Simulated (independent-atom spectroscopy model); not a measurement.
Model calculation of the specular X-ray reflectivity by Parratt recursion with Névot-Croce roughness and Henke factors; no beam divergence or background; θ is the grazing angle of incidence, not 2θ. Photon energy 10000 eV (λ = 1.2398 Å).

Q: A film of AlAs lies on GaAs (density 5.32 g/cm³, roughness 0.49 nm). What thickness, density and surface roughness give this curve?

(θ (°), log₁₀ R): (0.090, -0.01), (0.130, -0.01), (0.170, -0.02), (0.210, -0.07), (0.250, -0.55), (0.290, -1.27), (0.330, -2.45), (0.370, -1.86), (0.410, -2.04), (0.450, -2.81), (0.490, -2.84), (0.530, -2.58), (0.570, -2.84), (0.610, -3.56), (0.650, -3.36), (0.690, -3.15), (0.730, -3.40), (0.770, -4.09), (0.810, -3.86), (0.850, -3.63), (0.890, -3.85), (0.930, -4.53), (0.970, -4.33), (1.010, -4.06), (1.050, -4.25), (1.090, -4.92), (1.130, -4.81), (1.170, -4.48), (1.210, -4.62), (1.250, -5.26), (1.290, -5.29), (1.330, -4.89), (1.370, -4.98), (1.410, -5.56), (1.450, -5.78), (1.490, -5.30), (1.530, -5.33), (1.570, -5.86), (1.610, -6.31), (1.650, -5.72)

A: The curve was made with thickness 21.3 nm, density 3.64 g/cm³ and roughness 0.56 nm. In a fit the fringe spacing fixes the thickness, the fringe contrast the density (the film is lighter than the substrate, whose critical angle can dominate), and the decay at high angle the roughness. Three successive clear minima on this grid, from 1.29° to 1.61°, give λ/(2Δsin θ) ≈ 22 nm without a refraction correction.
